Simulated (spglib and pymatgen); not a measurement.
```cif
data_S4Ta2
_chemical_formula_sum 'Ta2 S4'
_space_group_name_H-M_alt 'P63/mmc'
_space_group_IT_number 194
_space_group_name_Hall '-P 6c 2c'
_cell_length_a 3.33895
_cell_length_b 3.33895
_cell_length_c 17.58547
_cell_angle_alpha 90.000
_cell_angle_beta 90.000
_cell_angle_gamma 120.000
loop_
_atom_site_label
_atom_site_type_symbol
_atom_site_symmetry_multiplicity
_atom_site_Wyckoff_symbol
_atom_site_fract_x
_atom_site_fract_y
_atom_site_fract_z
_atom_site_occupancy
Ta1 Ta 2 d 0.66667 0.33333 0.25000 1
S1 S 4 e 0.00000 0.00000 0.16189 1
```

Task: List the strongest reflections for Cu Kα1 radiation (λ = 1.54056 Å).

Result: Simulated powder pattern, Cu Kα1, λ = 1.54056 Å (kinematic, ideal powder, no thermal factors, no anomalous dispersion; the 30 strongest lines at most, above 1 %, up to 2θ = 90°):

```csv
2θ (°),d (Å),I/Imax (%),hkl
10.05,8.793,100,(0002)
20.18,4.396,8.8,(0004)
30.47,2.931,2.3,(0006)
31.32,2.853,24,(1 0 -1 1)
32.57,2.747,3.2,(1 0 -1 2)
34.56,2.593,19,(1 0 -1 3)
37.19,2.416,10,(1 0 -1 4)
40.35,2.234,12,(1 0 -1 5)
41.03,2.198,2.1,(0008)
43.95,2.058,9.1,(1 0 -1 6)
47.93,1.896,7.6,(1 0 -1 7)
51.96,1.759,2.1,(0 0 0 10)
52.23,1.750,2.8,(1 0 -1 8)
54.95,1.669,6.0,(1 1 -2 0)
56.02,1.640,8.5,(1 1 -2 2)
56.82,1.619,4.6,(1 0 -1 9)
59.15,1.561,3.5,(1 1 -2 4)
64.14,1.451,2.0,(1 1 -2 6)
64.63,1.441,3.2,(2 0 -2 1)
66.56,1.404,2.9,(2 0 -2 3)
66.81,1.399,2.9,(1 0 -1 11)
68.23,1.373,1.7,(2 0 -2 4)
70.34,1.337,2.5,(2 0 -2 5)
70.81,1.330,2.7,(1 1 -2 8)
72.89,1.297,2.0,(2 0 -2 6)
75.86,1.253,2.0,(2 0 -2 7)
77.90,1.225,1.9,(1 0 -1 13)
79.02,1.211,3.7,(1 1 -2 10)
88.76,1.101,3.2,(1 1 -2 12)
89.84,1.091,2.8,(2 1 -3 1)
```

The structure is the DFT-relaxed one (GGA, GGA+U or r2SCAN) of Materials Project entry mp-1072086. Worked out with spglib and pymatgen to 0.01 Å.
